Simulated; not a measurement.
Given:

ZnO:
```cif
data_OZn
_chemical_formula_sum 'Zn1 O1'
_space_group_name_H-M_alt 'P 1'
_space_group_IT_number 1
_cell_length_a 3.01751
_cell_length_b 3.01751
_cell_length_c 3.01751
_cell_angle_alpha 60.000
_cell_angle_beta 60.000
_cell_angle_gamma 60.000
loop_
_space_group_symop_operation_xyz
  'x, y, z'
loop_
_atom_site_label
_atom_site_type_symbol
_atom_site_fract_x
_atom_site_fract_y
_atom_site_fract_z
_atom_site_occupancy
Zn1 Zn 0.50000 0.50000 0.50000 1
O1 O 0.00000 0.00000 0.00000 1
```

This is the r²SCAN-relaxed structure.

**Question.** All from plane-wave PAW r²SCAN, unless another level is named. Give the formation energy from the elements (no fitted shifts).

**Answer.** -1.51 eV/atom.

**Question.** Predict the conduction-band minimum.

**Answer.** at Γ.

**Question.** Next, the weight of the valence-edge state by species (Voronoi cells)?

**Answer.** O 71 %, Zn 29 %.

**Question.** And the weight of the conduction-edge state by species (Voronoi cells)?

**Answer.** Zn 55 %, O 45 %.

Space group Fm-3m (rock salt). This is a known high-pressure phase of the composition, computed here at zero pressure and temperature. The r²SCAN relaxation kept the symmetry of its start; whether a distortion lowers the energy is not shown. The references are the lowest solids computed at this level, not always the standard phases (solids in place of the gases).

Potentials: the later of the program's two PAW sets.
